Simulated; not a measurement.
## Which starts lead to the lowest Ba₃Mg₂ cell?

Method: DFT PBE, scalar-relativistic, plane waves, PAW. The screen uses 420 eV, coarse Γ-centred meshes (up to 0.6 Å⁻¹ on the start cell), Gaussian smearing of 0.2 eV, tolerances of 0.08 eV/Å and 0.8 GPa and 16 steps at most, with the symmetry of each start kept. No spin polarisation. Energies are free energies per atom, good to about 0.1 eV/atom between metallic cells, end volumes are rough, and groups of ends are read at 0.1 Å.

The candidates are structure types from databases with the species swapped and random cells on Wyckoff sites, with guessed sizes.

| # | made from | sites | V start (Å³/atom) |
| --- | --- | --- | --- |
| 1 | random sites (P6_3/mmc) | Ba 6h; Mg 4f | 34.7 |
| 2 | random sites (P6/mmm) | Ba 2d, 1b; Mg 2e | 34.2 |
| 3 | Zr3Cd2 cell (Pmmm) | Ba 1c, 1b, 1a; Mg 1h, 1d | 38.7 |
| 4 | random sites (P6/mmm) | Ba 2c, 1a; Mg 2e | 32.3 |
| 5 | random sites (Cmmm) | Ba 4k, 2b; Mg 2d, 2c | 35.3 |
| 6 | random sites (P4mm) | Ba 1b, 1b, 1a; Mg 2c | 32.6 |
| 7 | random sites (P4mm) | Ba 2c, 1b; Mg 1a, 1b | 29.4 |
| 8 | Ga3Ni2 cell (P-3m1) | Ba 1a, 2d; Mg 2d | 26.6 |
| 9 | random sites (Cmmm) | Ba 4k, 2b; Mg 4e | 33.7 |
| 10 | Tl2F3 cell (Pm-3m) | Ba 3d; Mg 1b, 1a | 29.1 |
| 11 | random sites (P-6m2) | Ba 3j; Mg 1b, 1f | 34.6 |
| 12 | random sites (R-3m) | Ba 9d; Mg 6c | 33.1 |
| 13 | random sites (I4/mmm) | Ba 2a, 4e; Mg 4c | 28.2 |
| 14 | Mn2O3 cell (R-3c) | Ba 18e; Mg 12c | 29.5 |
| 15 | random sites (P-62m) | Ba 3f, 2d, 1b; Mg 2e, 2c | 35.2 |
| 16 | random sites (P-3m1) | Ba 3f; Mg 2d | 35.7 |
| 17 | random sites (Pm-3m) | Ba 3c; Mg 1b, 1a | 29.9 |
| 18 | random sites (P-3m1) | Ba 1a, 2d; Mg 2c | 33.3 |
| 19 | random sites (P6/mmm) | Ba 1b, 2c; Mg 2e | 30.9 |
| 20 | Ti3C2 cell (P6_3/mmc) | Ba 4f, 2a; Mg 4f | 26.1 |

Problem. Rank the ends, and say which starts fall together.

Solution. The lowest end has space group P-3m1 (No. 164) and 47.0 Å³/atom; only candidate 8 reaches it. The lowest start before relaxing, candidate 5, ends 0.17 eV/atom higher, so unrelaxed energies would have misled. 2 other ends lie within 0.1 eV/atom of it, so the top isn't resolved yet.

```csv
#,E start (eV/atom),E end (eV/atom),end group,V end (Å³/atom),finished,same end as
8,0.89,0.00,P-3m1,47.0,yes,-
14,1.35,0.04,R-3c,48.4,yes,-
12,0.97,0.07,R-3m,45.6,yes,-
20,2.08,0.11,P6_3/mmc,48.3,stopped early,-
5,0.80,0.17,P4/mmm,50.3,yes,-
6,2.88,0.18,P4mm,48.7,yes,-
13,1.38,0.21,I4/mmm,50.8,yes,-
7,2.17,0.29,P4mm,61.2,yes,-
17,1.33,0.31,Pm-3m,57.7,yes,-
10,1.42,0.31,Pm-3m,57.4,yes,17
11,1.01,0.31,P-6m2,49.3,yes,-
1,1.69,0.32,P6/mmm,75.9,yes,-
16,1.21,0.36,P6/mmm,72.6,yes,-
9,1.79,0.38,Cmmm,70.6,yes,-
18,1.94,0.40,P-3m1,54.1,yes,-
19,2.11,0.43,P6/mmm,67.3,yes,-
3,2.74,0.48,P4/mmm,55.0,yes,-
15,2.90,0.60,P-62m,75.7,yes,-
2,2.07,0.74,P6/mmm,90.7,yes,-
4,2.51,0.75,P6/mmm,90.4,yes,2
```

Energies count from the lowest end; groups are read at 0.1 Å. Cells stopped early, at the step cap or the time limit, are upper bounds. Ends are matched loosely, so a merged end can be a slightly distorted copy, and ends listed apart can be strained forms of one structure.

The runs shown took about 34 CPU minutes on Arm Neoverse V1, a shared host. Some structure types and database cells were kept out of the candidates from the start, so a known form may be missing.
